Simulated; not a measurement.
## Cs₃H and its competing phases

The calculation used DFT PBE, scalar-relativistic, plane waves, PAW. All cells share a 420 eV cutoff and Γ-centred k meshes spaced at most about 0.3 Å⁻¹ (about 0.25 or finer for metals, 2π included). No spin polarisation.

The zero of energy is the elements' standard structures at the same level (H₂ as a molecule); no fitted shifts are applied.

All energies are static (0 K, no zero-point motion). With hydrogen, zero-point motion can shift formation energies by some tens of meV/atom.

The competitors are the elements and 1 reference phase of this chemical system (from databases or known types: CsH), relaxed at the same level; other known phases may be missing.

The candidate was reached from: random cell.

```
CELL_PARAMETERS angstrom
5.03764 0.00000 0.00000
0.00000 6.49769 0.00000
0.00000 0.00000 9.34255
ATOMIC_POSITIONS crystal
Cs 0.00000 0.00000 0.50000
Cs 0.50000 0.50000 0.26097
Cs 0.50000 0.50000 0.73903
H 0.00000 0.50000 0.50000
```

The lowest competing mixture at this composition:

```
phase      space group         source  share of atoms  ΔE_f (eV/atom)
   Cs                -        element          0.5000         -0.0025
  CsH  Fm-3m (No. 225)  textbook type          0.5000          -0.161
```

The lowest database cell of Cs (-0.0025) lies slightly below the reference, hence the non-zero entry.

Task: What are the hull's energy here, the candidate's formation energy and its margin?

Result: The hull lies at -0.082 eV/atom, the weighted sum of the last column. The candidate has 0.047 eV/atom, which is 129 meV/atom above it (128 meV/atom from unrounded values). The candidate matches no cell in the subsets of the Crystallography Open Database and the Materials Project at hand. It is metastable at best. Whether it is a true minimum wasn't tested by phonons.
